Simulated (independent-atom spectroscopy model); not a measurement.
## Ho₂SeO₂: electron backscattering and penetration

Material: Ho₂SeO₂, density 8.62 g/cm³ (from a cell in the Crystallography Open Database). Monte Carlo simulation with 6000 electron tracks, free-atom Dirac elastic cross sections and the Joy-Luo stopping power; no straggling, secondaries or channelling.

Beam tilt 0° from the normal.

| beam (keV) | backscatter coefficient | mean exit energy / beam energy | depth holding 99 % of tracks (nm) | median deposition depth (nm) | radius holding 90 % of exits (nm) |
| --- | --- | --- | --- | --- | --- |
| 10 | 0.38 | 0.74 | 380 | 110 | 190 |
| 30 | 0.43 | 0.75 | 2200 | 620 | 1100 |
| 50 | 0.42 | 0.75 | 4900 | 1500 | 2700 |

Run: 2.6 s of CPU time on 1 thread of Intel(R) Xeon(R) Processor @ 2.60GHz (shared host), peak memory 0.87 GiB.
